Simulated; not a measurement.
With r²SCAN+D4 (plane waves, PAW), BiTeBr in the trigonal phase (P3m1; Bi on 1a, Te on 1b, Br on 1c) relaxes to a = 4.296 Å, c = 6.680 Å. Bi has 6 nearest neighbours from 3.02 Å (octahedral); Te has 3 nearest neighbours from 3.02 Å (trigonal pyramidal); Br has 3 nearest neighbours from 3.11 Å (trigonal pyramidal). Its formation energy from the elements is -0.55 eV/atom, with no fitted shifts.

It is gapped at this level: 1.48 eV (smallest direct gap 1.50 eV). The valence maximum lies on the H–A line, 91 % of the way from H and the conduction minimum at A. The screened hybrid HSE06 puts the gap at 1.73 eV. Gap from r²SCAN+D4 with spin–orbit coupling: 0.53 eV. The electron mass is 0.16, 0.16, 0.73 mₑ (principal values). The hole mass is 0.53, 0.63, 6.8 mₑ (principal values).

An equation-of-state fit gives a bulk modulus of 17.4 GPa. Bader charges are Bi +1.00, Te -0.41, Br -0.59 e.

The workflow started from a Materials Project entry (that database holds measured and hypothetical structures alike); the Crystallography Open Database copy checked does not list it. With Te and Br taken as one species the cell has the higher symmetry P-3m1, so it may be an ordered model of a mixed-site phase. Whether it is the stable phase at ambient conditions was not checked. Symmetry was held in the r²SCAN+D4 relaxation; whether a distortion lowers the energy is not shown. The references are the lowest solids computed at this level, not always the standard phases. Spin–orbit coupling is left out wherever it is not named.

Potentials: the later of the program's two PAW sets.
